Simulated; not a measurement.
A run. Input:

Input:
```yaml
crystal:
  lattice:
    - [4.0688436225, 0.0, 0.0]
    - [-2.0344218112, 3.5237219411, 0.0]
    - [0.0, 0.0, 54.0]
  periodic: [true, true, false]
  atoms:
    - { symbol: Ge, position: [0.3333333333, 0.6666666667, 0.4009459347] }
    - { symbol: Ge, position: [0.6666666667, 0.3333333333, 0.4155900893] }
    - { symbol: Ge, position: [0.6666666667, 0.3333333333, 0.4615702816] }
    - { symbol: Ge, position: [0.0, 0.0, 0.4769671237] }
    - { symbol: Ge, position: [0.0, 0.0, 0.5230328763] }
    - { symbol: Ge, position: [0.3333333333, 0.6666666667, 0.5384297184] }
    - { symbol: Ge, position: [0.3333333333, 0.6666666667, 0.5844099107] }
    - { symbol: Ge, position: [0.6666666667, 0.3333333333, 0.5990540653] }
    - { symbol: H, position: [0.3333333333, 0.6666666667, 0.3720598756] }
    - { symbol: H, position: [0.6666666667, 0.3333333333, 0.6279401244] }
kpoints:
  mp_grid: { grid: [12, 12, 1] }
basis: { xc_grid: 2 }
hamiltonian:
  xc: pbe
  pseudopotentials: { kind: paw }
scf:
  occupations: { method: gaussian, width: 0.01 }
relax:
  f_tol: 0.002
  max_steps: 80
  cell: { stress_2d_tol: 0.01 }
output:
  eigenvalues: true
```

Output (shortened):

```
Relaxation: its limit of steps is 80 (relax.max_steps)
Pseudopotentials: kind: paw
Pseudopotential: Ge, paw, valence charge 14
Pseudopotential: H, paw, valence charge 1
Functional definition: PBE
Crystal: 10 atoms, lattice volume = 774.224 Å³
Basis set: ecut = 420 eV, 15085 PW (Γ), exchange–correlation on 60×60×750 points (8 copies of the dense FFT grid, shifted against one another)
Bands: 69, of which v1, the nominal top of the filled ones, is band 57 counted from 1 (56 counted from 0)
Symmetry: 12 space group operations
Space group: P-3m1 (ITA 164), of the structure as read, at distance tolerance 9.2e-5 Å
k-points: 19 of 144
Initial wavefunctions: pseudopotential atomic-orbital guess
Eigensolver: davidson
Functional: x = pbe(κ = 0.804, μ = 0.2195149727645171), c = pbe(β = 0.06672455060314922)
all-band conjugate gradients solve this SCF's bands
SCF 1 converged in 8 iterations: F = -34391.122821 eV  dr2 = 8.23e-8
relax step   1: F+E_penalty+E_count = -34391.12282117 eV  Δ(F+E_penalty+E_count) = +0.000e0 eV  max|allowed force component| = 1.239e-2 eV/Å  Δτ_max = 0.0000 Å  P = -0.006 N/m  Ω = 774.224 Å³  fix = [c, alpha, beta]  reactions: c  0.000 N/m  (8 SCF iters, dr2 …
density extrapolation: transplant  |δρ|_rms = 1.889e-2 e/Å³  SAD shift = 1.932e-2 e/Å³
Crystal: 10 atoms, lattice volume = 774.645 Å³
Initial density: handed on by an earlier stage of this run
Initial wavefunctions: those handed on with the density
SCF 2 converged in 7 iterations: F = -34391.122835 eV  dr2 = 3.27e-9
relax step   2: F+E_penalty+E_count = -34391.12283543 eV  Δ(F+E_penalty+E_count) = -1.426e-5 eV  max|allowed force component| = 1.556e-2 eV/Å  Δτ_max = 0.0090 Å  P = -0.008 N/m  Ω = 774.645 Å³  energy of the carried Pulay correction = -3.033e-5 eV  fix = [c, …
density extrapolation: transplant  |δρ|_rms = 1.889e-2 e/Å³  SAD shift = 7.622e-3 e/Å³
Crystal: 10 atoms, lattice volume = 774.405 Å³
SCF 3 converged in 6 iterations: F = -34391.122894 eV  dr2 = 5.64e-9
relax step   3: F+E_penalty+E_count = -34391.12289397 eV  Δ(F+E_penalty+E_count) = -5.854e-5 eV  max|allowed force component| = 1.780e-3 eV/Å  Δτ_max = 0.0034 Å  P = -0.003 N/m  Ω = 774.405 Å³  energy of the carried Pulay correction = -1.303e-5 eV  fix = [c, …
Crystal: 10 atoms, lattice volume = 774.405 Å³
Initial wavefunctions: pseudopotential atomic-orbital guess (no wavefunctions were taken with the density)
SCF 4 converged in 8 iterations: F = -34391.122907 eV  dr2 = 5.44e-14
relax step   4: F+E_penalty+E_count = -34391.12290714 eV  Δ(F+E_penalty+E_count) = -1.316e-5 eV  max|allowed force component| = 1.791e-3 eV/Å  Δτ_max = 0.0000 Å  P = -0.003 N/m  Ω = 774.405 Å³  fix = [c, alpha, beta]  reactions: c  0.000 N/m  stress off …
SCF converged after 8 iterations
Free energy (F): -34391.122907 eV
Harris-Foulkes:  -34391.122907 eV  (|F-HF|=2.33e-10)
Internal energy: -34391.122907 eV  (E = F + TS)
E sigma→0 (E₀):  -34391.122907 eV
Fermi energy:    -4.302777 eV
--- Per-component energies (eV) ---
  E_band       = -2641.868994
  E_kinetic    = 913.438465
  E_local      = -766402.140937  (includes V_loc(G=0)·N_el)
  E_nonlocal   = 3351.299224
  E_hartree    = 381268.963935
  E_xc         = -619.476501
  E_vxc        = -535.940993  (∫ρ·V_xc dr)
  E_paw        = -16160.924289  (= ΣΔE_a)
  E_vpaw       = -2506.452960  (= ΣTr[D̂ρ^β])
  E_aug_tail   = 0.000258  (compensation charges beyond the density's cutoff)
  E_ewald      = 363257.716939
  E_smearing   =  0.000000  (= −TS)
  E_closure    =  0.000000  (closes the sum)
  Σ components = -34391.122907   (vs F -34391.122907, Δ=0.00e0)
--- Forces (eV/Å), atoms counted from 1 ---
  atom   1  Ge     0.00000000     0.00000000    -0.00179129
  atom   2  Ge     0.00000000     0.00000000     0.00164983
  atom   3  Ge     0.00000000     0.00000000    -0.00117971
  atom   4  Ge     0.00000000     0.00000000     0.00053132
  atom   5  Ge     0.00000000     0.00000000    -0.00053132
  atom   6  Ge     0.00000000     0.00000000     0.00117971
  atom   7  Ge     0.00000000     0.00000000    -0.00164983
  atom   8  Ge     0.00000000     0.00000000     0.00179129
  atom   9  H      0.00000000     0.00000000     0.00131314
  atom  10  H      0.00000000     0.00000000    -0.00131314
  max |Σ_I F_I| component: 2.78e-17 eV/Å
--- 2D stress c σ (N/m, compression-positive) ---
       -0.002890       0.000000       0.000000
        0.000000      -0.002890       0.000000
        0.000000       0.000000       0.000000
  P = ½ c Tr σ = -0.0029 N/m
  The stress holds the Pulay correction. Without it, at fixed plane waves: P = -0.0652 N/m
  The stress includes an estimate of the error left by incomplete SCF convergence (largest component 0.0000 N/m; it does not cover the PAW one-centre terms).
--- Band table (eV; the first three rows and the last of 19) ---
  k-point 0: bands = ["-29.0217", "-29.0217", "-29.0139", "-29.0139", "-29.0005", "-29.0005", "-28.9990", "-28.9958", "-28.9958", "-28.9896", "-28.9861", "-28.9588", "-28.9588", "-28.9426", "-28.9426", "-28.9284", "-28.9284", "-28.9274", "-28.9274", …
  k-point 1: bands = ["-29.0263", "-29.0234", "-29.0162", "-29.0153", "-29.0029", "-29.0024", "-29.0004", "-28.9983", "-28.9962", "-28.9883", "-28.9812", "-28.9567", "-28.9548", "-28.9399", "-28.9393", "-28.9249", "-28.9242", "-28.9224", "-28.9217", …
  k-point 2: bands = ["-29.0338", "-29.0269", "-29.0210", "-29.0189", "-29.0091", "-29.0071", "-29.0041", "-29.0027", "-28.9956", "-28.9861", "-28.9724", "-28.9504", "-28.9465", "-28.9323", "-28.9312", "-28.9163", "-28.9137", "-28.9100", "-28.9091", …
  k-point 18: bands = ["-29.0466", "-29.0466", "-29.0437", "-29.0421", "-29.0344", "-29.0290", "-29.0290", "-28.9680", "-28.9680", "-28.9479", "-28.9371", "-28.9371", "-28.8953", "-28.8953", "-28.8924", "-28.8877", "-28.8835", "-28.8835", "-28.8768", …
  ° read free of the cell's end (the report's vacuum.weakly_bound_levels)
  band table: 69 of 69 bands, residual norms ≤ 1.0e-3 eV
--- Relaxed structure (3 steps of the walk, 3 accepted, 1 SCFs on fresh bases) ---
  F+E_penalty+E_count = -34391.12290714 eV   max|allowed force component| = 1.791e-3 eV/Å   (the final SCF, on the basis selected at the relaxed cell)
to start a new deck from the relaxed geometry:
  cell:  # Å, volume = 774.4045 Å³
    - [4.069319109726986, -2.8870945823609624e-11, -2.006985058921599e-83]
    - [-2.03465955483849, 3.5241337251434803, -9.028561692146906e-84]
    - [-2.6635870836489357e-82, -2.921423184018596e-82, 54.0]
  atoms:
    - { symbol: Ge, position: [0.3333333333333333, 0.6666666666666667, 0.4010386935358665] }
    - { symbol: Ge, position: [0.6666666666666666, 0.3333333333333333, 0.4156354168972907] }
    - { symbol: Ge, position: [0.6666666666666666, 0.3333333333333333, 0.4615792190809559] }
    - { symbol: Ge, position: [0.0, 0.0, 0.4769646827214194] }
    - { symbol: Ge, position: [0.0, 0.0, 0.5230353172785804] }
    - { symbol: Ge, position: [0.3333333333333333, 0.6666666666666667, 0.538420780919044] }
    - { symbol: Ge, position: [0.3333333333333333, 0.6666666666666667, 0.5843645831027092] }
    - { symbol: Ge, position: [0.6666666666666666, 0.3333333333333333, 0.5989613064641334] }
    - { symbol: H, position: [0.3333333333333333, 0.6666666666666667, 0.3721647346177843] }
    - { symbol: H, position: [0.6666666666666666, 0.3333333333333333, 0.6278352653822157] }
```

Cost: roughly 4 core-minutes on shared cores.

The layer was typed in or built on a layer type; whether it exists free-standing was not checked. The cell was relaxed with PBE under the symmetry of its start; whether a distortion lowers the energy is not shown. Scalar-relativistic: spin–orbit coupling is off unless named, which matters more the heavier the elements.

Potentials: the later of the program's two PAW sets.

The program is a plane-wave DFT code.
